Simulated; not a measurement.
Co₂Si (P4/nmm), relaxed and computed with several functionals (plane waves, PAW).

```csv
functional,a (Å),c (Å),V (Å³/atom),ΔH_f (eV/atom),spin order and moments (μB)
r²SCAN,3.447,5.670,11.23,-0.17,ferromagnetic; net 0.63 per atom; largest site about 1.3
PBE,3.456,5.749,11.45,-0.30,ferromagnetic; net 0.56 per atom; largest site about 1.0
PBEsol,?,?,?,?,?
```

What belongs in the gaps?


- PBEsol, a (Å): 3.406
- PBEsol, c (Å): 5.696
- PBEsol, V (Å³/atom): 11.01
- PBEsol, ΔH_f (eV/atom): -0.36
- PBEsol, spin order and moments (μB): ferromagnetic; net 0.52 per atom; largest site about 0.8

Spin orders computed, not proven ground states: Co2Si, P4/nmm (Co on 2a, Co on 2c, Si on 2c) with r²SCAN ferromagnetic; Co2Si, P4/nmm (Co on 2a, Co on 2c, Si on 2c) with PBE ferromagnetic; Co2Si, P4/nmm (Co on 2a, Co on 2c, Si on 2c) with PBEsol ferromagnetic. Constructed cells (a structure type filled with these elements, in neither database checked): Co2Si, P4/nmm (Co on 2a, Co on 2c, Si on 2c). All cells were relaxed under the symmetry of their starts (and spin orders); stability against distortions was not tested throughout.

Potentials: the earlier of the program's two PAW sets. The files were generated under PBE; for other functionals the program regenerates the frozen cores, and for LDA and PBEsol the local potential too.

The program is a plane-wave DFT code.

Formation energies count from the lowest solids of the elements computed at the same level, not from gases.
